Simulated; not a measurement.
A run. Input:

Input:
```yaml
crystal:
  lattice:
    - [0.0, 3.2063970576, 3.2063970576]
    - [3.2063970576, 0.0, 3.2063970576]
    - [3.2063970576, 3.2063970576, 0.0]
  atoms:
    - { symbol: Te, position: [0.0, 0.0, 0.0] }
    - { symbol: Sn, position: [0.5, 0.5, 0.5] }
kpoints:
  mp_grid: { grid: [11, 11, 11] }
basis: { xc_grid: 2 }
hamiltonian:
  xc: pbe
  pseudopotentials: { kind: paw }
scf:
  occupations: { method: gaussian, width: 0.05 }
relax:
  f_tol: 0.01
  max_steps: 60
  cell: { stress_tol: 0.008 }
output: { eigenvalues: true }
```

Output (shortened):

```
Pseudopotential: Te, paw, valence charge 16
Pseudopotential: Sn, paw, valence charge 14
Functional definition: PBE
Crystal: 2 atoms, lattice volume = 65.930 Å³
Basis set: ecut = 420 eV, 1243 PW (Γ), exchange–correlation on 64×64×64 points (8 copies of the dense FFT grid, shifted against one another)
Bands: 19, of which v1, the nominal top of the filled ones, is band 15 counted from 1 (14 counted from 0)
Symmetry: 48 space group operations
Space group: Fm-3m (ITA 225), of the structure as read, at distance tolerance 4.0e-5 Å
k-points: 56 of 1331
SCF iter   1: F=—  HF=-13004.748784 eV  |F-HF|=—  |Δ(HF+E_count)|=         —  Δρ=5.20e-4  dr2=1.16e-4  ethr=1.77e-3  ⟨swp⟩=6.2  Hψ=5535  notcnv=0
preconditioner: auto → none
SCF iter   2: F=—  HF=-13004.747230 eV  |F-HF|=—  |Δ(HF+E_count)|=   1.55e-3  Δρ=3.89e-4  dr2=6.88e-5  ethr=3.87e-7  ⟨swp⟩=3.0  Hψ=2853  notcnv=0
SCF iter   3: F=—  HF=-13004.747229 eV  |F-HF|=—  |Δ(HF+E_count)|=   9.70e-7  Δρ=2.17e-4  dr2=1.69e-5  ethr=2.29e-7  ⟨swp⟩=2.7  Hψ=1995  notcnv=0
SCF iter   4: F=—  HF=-13004.747261 eV  |F-HF|=—  |Δ(HF+E_count)|=   3.19e-5  Δρ=8.23e-5  dr2=4.09e-6  ethr=5.65e-8  ⟨swp⟩=2.0  Hψ=1904  notcnv=0
SCF iter   5: F=—  HF=-13004.747260 eV  |F-HF|=—  |Δ(HF+E_count)|=   1.19e-6  Δρ=5.88e-5  dr2=2.16e-6  ethr=1.36e-8  ⟨swp⟩=1.9  Hψ=1514  notcnv=0
SCF iter   6: F=—  HF=-13004.747258 eV  |F-HF|=—  |Δ(HF+E_count)|=   1.46e-6  Δρ=1.95e-5  dr2=2.22e-7  ethr=7.19e-9  ⟨swp⟩=2.0  Hψ=1895  notcnv=0
SCF iter   7: F=-13004.747258 eV  HF=-13004.747258 eV  |F-HF|=4.66e-8  |Δ(HF+E_count)|=   1.55e-7  Δρ=7.13e-6  dr2=3.00e-8  ethr=3.33e-10  ⟨swp⟩=5.7  Hψ=4603  notcnv=0
SCF 1 converged in 7 iterations: F = -13004.747258 eV  dr2 = 3.00e-8
relax step   1: F+E_penalty+E_count = -13004.74725801 eV  Δ(F+E_penalty+E_count) = +0.000e0 eV  max|allowed force component| = 0.0 eV/Å  Δτ_max = 0.0000 Å  P = -0.063 GPa  Ω = 65.930 Å³  (7 SCF iters, dr2 threshold 1.00e-7 eV, accepted)
Crystal: 2 atoms, lattice volume = 65.806 Å³
iter 1 solved again at ethr=2.46e-8 eV; its pass at ethr=3.10e-3 eV (dr2=7.37e-6 eV) is discarded
SCF iter   1: F=—  HF=-13004.747297 eV  |F-HF|=—  |Δ(HF+E_count)|=         —  Δρ=4.94e-5  dr2=3.78e-6  ethr=2.46e-8  ⟨swp⟩=3.0  Hψ=6692  notcnv=0
preconditioner: auto → none
SCF iter   2: F=—  HF=-13004.747297 eV  |F-HF|=—  |Δ(HF+E_count)|=   7.91e-8  Δρ=1.78e-5  dr2=4.31e-7  ethr=1.26e-8  ⟨swp⟩=2.0  Hψ=1300  notcnv=0
SCF iter   3: F=—  HF=-13004.747297 eV  |F-HF|=—  |Δ(HF+E_count)|=   6.29e-8  Δρ=8.71e-6  dr2=6.67e-8  ethr=1.44e-9  ⟨swp⟩=2.1  Hψ=1306  notcnv=0
SCF iter   4: F=-13004.747297 eV  HF=-13004.747297 eV  |F-HF|=2.38e-10  |Δ(HF+E_count)|=   2.08e-8  Δρ=2.48e-6  dr2=4.49e-9  ethr=3.34e-11  ⟨swp⟩=3.0  Hψ=4291  notcnv=0
SCF 2 converged in 4 iterations: F = -13004.747297 eV  dr2 = 4.49e-9
relax step   2: F+E_penalty+E_count = -13004.74729735 eV  Δ(F+E_penalty+E_count) = -3.935e-5 eV  max|allowed force component| = 0.0 eV/Å  Δτ_max = 0.0000 Å  P = +0.013 GPa  Ω = 65.806 Å³  energy of the carried Pulay correction = +1.967e-5 eV  (4 SCF iters, …
Crystal: 2 atoms, lattice volume = 65.826 Å³
iter 1 solved again at ethr=5.02e-10 eV; its pass at ethr=3.10e-3 eV (dr2=1.51e-7 eV) is discarded
SCF iter   1: F=—  HF=-13004.747294 eV  |F-HF|=—  |Δ(HF+E_count)|=         —  Δρ=7.15e-6  dr2=8.11e-8  ethr=5.02e-10  ⟨swp⟩=3.0  Hψ=6714  notcnv=0
preconditioner: auto → none
SCF iter   2: F=—  HF=-13004.747295 eV  |F-HF|=—  |Δ(HF+E_count)|=   9.21e-7  Δρ=2.37e-6  dr2=7.74e-9  ethr=2.70e-10  ⟨swp⟩=2.0  Hψ=1314  notcnv=0
SCF iter   3: F=—  HF=-13004.747295 eV  |F-HF|=—  |Δ(HF+E_count)|=   2.23e-9  Δρ=9.91e-7  dr2=8.25e-10  ethr=2.58e-11  ⟨swp⟩=2.1  Hψ=1385  notcnv=0
SCF iter   4: F=-13004.747295 eV  HF=-13004.747295 eV  |F-HF|=7.28e-12  |Δ(HF+E_count)|=  6.37e-11  Δρ=2.02e-7  dr2=2.53e-11  ethr=1.30e-12  ⟨swp⟩=4.4  Hψ=3559  notcnv=0
SCF 3 converged in 4 iterations: F = -13004.747295 eV  dr2 = 2.53e-11
relax step   3: F+E_penalty+E_count = -13004.74729491 eV  Δ(F+E_penalty+E_count) = +2.447e-6 eV  max|allowed force component| = 0.0 eV/Å  Δτ_max = 0.0000 Å  P =  0.000 GPa  Ω = 65.826 Å³  energy of the carried Pulay correction = +1.643e-5 eV  (4 SCF iters, …
Crystal: 2 atoms, lattice volume = 65.826 Å³
iter 1 solved again at ethr=1.71e-7 eV; its pass at ethr=3.10e-3 eV (dr2=5.12e-5 eV) is discarded
SCF iter   1: F=—  HF=-13004.747280 eV  |F-HF|=—  |Δ(HF+E_count)|=         —  Δρ=1.06e-6  dr2=1.64e-10  ethr=1.71e-7  ⟨swp⟩=3.2  Hψ=8530  notcnv=0
preconditioner: auto → none
SCF iter   2: F=—  HF=-13004.747283 eV  |F-HF|=—  |Δ(HF+E_count)|=   3.22e-6  Δρ=5.73e-7  dr2=1.54e-10  ethr=5.45e-13 (applied; sched 1.00e-12)  ⟨swp⟩=4.4  Hψ=3048  notcnv=0
SCF iter   3: F=—  HF=-13004.747283 eV  |F-HF|=—  |Δ(HF+E_count)|=  3.64e-12  Δρ=2.77e-7  dr2=2.79e-11  ethr=5.13e-13 (applied; sched 1.00e-12)  ⟨swp⟩=2.0  Hψ=1904  notcnv=0
SCF iter   4: F=—  HF=-13004.747283 eV  |F-HF|=—  |Δ(HF+E_count)|=  2.73e-11  Δρ=1.11e-7  dr2=1.08e-11  ethr=9.29e-14 (applied; sched 1.00e-12)  ⟨swp⟩=2.0  Hψ=1904  notcnv=0
SCF iter   5: F=-13004.747283 eV  HF=-13004.747283 eV  |F-HF|=3.64e-12  |Δ(HF+E_count)|=  7.28e-12  Δρ=2.36e-8  dr2=8.47e-14  ethr=1.00e-12  ⟨swp⟩=4.3  Hψ=4865  notcnv=0
SCF 4 converged in 5 iterations: F = -13004.747283 eV  dr2 = 8.47e-14
relax step   4: F+E_penalty+E_count = -13004.74728294 eV  Δ(F+E_penalty+E_count) = +1.196e-5 eV  max|allowed force component| = 0.0 eV/Å  Δτ_max = 0.0000 Å  P = +0.000 GPa  Ω = 65.826 Å³  stress off target by 2.97e-5 GPa  SCF on the basis re-selected at this …
basis re-selected at this cell: Δ(F+E_penalty+E_count) = +1.196e-5 eV, ΔP = +0.000 GPa vs the last step
the relaxation is at rest under the 48 symmetry operations that the run kept from its start: a minimum is not shown …
SCF converged after 5 iterations
Stability not checked: this state was not tested for a lower state beside it, because too few of the mixer's solves of this state at the end of the SCF gave a …
Free energy (F): -13004.747283 eV
Harris-Foulkes:  -13004.747283 eV  (|F-HF|=3.64e-12)
Internal energy: -13004.747283 eV  (E = F + TS)
E sigma→0 (E₀):  -13004.747283 eV
Fermi energy:    8.964220 eV
--- Per-component energies (eV) ---
  E_band       = -372.754280
  E_kinetic    = 364.914074
  E_local      = -2230.876977  (includes V_loc(G=0)·N_el)
  E_nonlocal   = -343.133095
  E_hartree    = 1383.272811
  E_xc         = -507.211486
  E_vxc        = -200.226825  (∫ρ·V_xc dr)
  E_paw        = -8795.398319  (= ΣΔE_a)
  E_vpaw       = -729.976879  (= ΣTr[D̂ρ^β])
  E_aug_tail   = -0.000204  (compensation charges beyond the density's cutoff)
  E_ewald      = -2876.314087
  E_smearing   =  0.000000  (= −TS)
  E_closure    =  0.000000  (closes the sum)
  Σ components = -13004.747283   (vs F -13004.747283, Δ=0.00e0)
  [band-id]    e_kinetic+e_local+e_nonlocal+2·e_hartree+e_vxc+e_vpaw+e_augmentation_tail = -372.754284   (vs E_band -372.754280, Δ=-3.82e-6)
--- Forces (eV/Å), atoms counted from 1 ---
  atom   1  Te     0.00000000     0.00000000     0.00000000
  atom   2  Sn     0.00000000     0.00000000     0.00000000
  max |Σ_I F_I| component: 0.0 eV/Å
--- Stress (GPa, compression-positive) ---
        0.000030       0.000000       0.000000
        0.000000       0.000030       0.000000
        0.000000       0.000000       0.000030
  P = ⅓ Tr σ = 0.0000 GPa (0.000 kbar)
--- Band table (eV; the first three rows and the last of 56) ---
  k-point 0: bands = ["-27.9941", "-27.9941", "-27.9912", "-27.9912", "-27.9912", "-12.9581", "-12.9581", "-12.9559", "-12.9559", "-12.9559", "-3.5062", "4.0598", "6.9253", "6.9253", "6.9253", "12.1744", "12.1744", "12.1744", "13.7963"]
  k-point 1: bands = ["-27.9941", "-27.9941", "-27.9912", "-27.9911", "-27.9911", "-12.9584", "-12.9584", "-12.9559", "-12.9556", "-12.9556", "-3.4416", "3.7260", "6.9371", "6.9371", "7.1594", "11.8102", "11.8102", "11.8165", "13.7383"]
  k-point 2: bands = ["-27.9941", "-27.9941", "-27.9911", "-27.9910", "-27.9910", "-12.9594", "-12.9594", "-12.9556", "-12.9544", "-12.9544", "-3.2541", "2.9809", "6.9769", "6.9769", "7.6164", "11.0786", "11.0786", "11.0900", "13.8185"]
  k-point 55: bands = ["-27.9942", "-27.9938", "-27.9909", "-27.9907", "-27.9902", "-12.9673", "-12.9585", "-12.9540", "-12.9525", "-12.9477", "-2.0312", "1.6803", "4.3301", "4.6907", "7.9601", "9.9135", "13.2262", "13.7486", "14.3980"]
--- Relaxed structure (3 steps of the walk, 3 accepted, 1 SCFs on fresh bases) ---
  F+E_penalty+E_count = -13004.74728294 eV   max|allowed force component| = 0.0 eV/Å   (the final SCF, on the basis selected at the relaxed cell)
  cell:  # Å, volume = 65.8264 Å³
    - [0.0, 3.204720187473774, 3.204720187473774]
    - [3.204720187473774, 0.0, 3.204720187473774]
    - [3.204720187473774, 3.204720187473774, 0.0]
  atoms:
    - { symbol: Te, position: [0.0, 0.0, 0.0] }
    - { symbol: Sn, position: [0.5, 0.5, 0.5] }
```

Cost: roughly 17 core-seconds on shared cores.

The PBE relaxation kept the symmetry of its start. Spin–orbit coupling is left out wherever it is not named.

Potentials: the later of the program's two PAW sets.

The program is a plane-wave DFT code.
